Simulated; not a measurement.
SiS₂:
```xyz
6
Lattice="-2.7709 4.8239 2.7614 2.7709 -4.8239 2.7614 2.7709 4.8239 -2.7614" Properties=species:S:1:pos:R:3 pbc="T T T"
S      1.6080     3.6910     2.7614
S      1.1630    -1.1329     2.7614
S      1.6080     5.9568     0.0000
S      1.1630     1.1329     0.0000
Si     0.0000     0.0000     4.1422
Si     0.0000     0.0000     1.3807
```

Relaxed with r²SCAN+D4. Special points in fractions of this cell's reciprocal vectors: Γ (0.000, 0.000, 0.000); X (0.500, -0.500, 0.500); F0 (0.332, -0.332, 0.668); Σ0 (-0.332, 0.332, 0.332); Λ0 (0.332, 0.332, -0.332); G0 (0.668, -0.332, 0.332); R (0.000, 0.500, 0.000); W (0.250, 0.250, 0.250); S (0.500, 0.000, 0.000); T (0.000, 0.000, 0.500).

Q: List the band energies nearest the valence-band maximum at these points for the unnamed program at the r²SCAN+D4 level (PAW).

A: In eV from the valence-band maximum; about four levels below and three above (degenerate sets whole), none deeper than 8.9 eV; points with the same levels are listed once.

| k | below | above |
|---|---|---|
| Γ | -1.71 -0.84 -0.78 -0.57 | 3.87 4.38 4.59 |
| X | -2.12 -2.03 -1.47 -0.29 | 3.22 4.30 4.58 |
| F0 | -2.02 -1.87 -0.98 -0.05 | 3.89 4.43 5.31 |
| Λ0 | -1.68 -1.02 -1.01 -0.88 | 3.30 4.15 4.77 |
| R | -1.04 -1.04 -0.66 -0.66 | 3.76 3.76 5.11 5.11 |
| W | -0.96 -0.96 -0.82 -0.82 | 3.86 3.86 4.97 4.97 |
| S | -1.30 -1.30 -0.77 -0.77 | 3.85 3.85 5.46 5.46 |
| T | -1.99 -1.38 -1.10 -0.05 | 4.46 5.08 5.34 5.35 |

Space group Ibam. The cell was relaxed with r²SCAN+D4 under the symmetry of its start.

Potentials: the later of the program's two PAW sets.
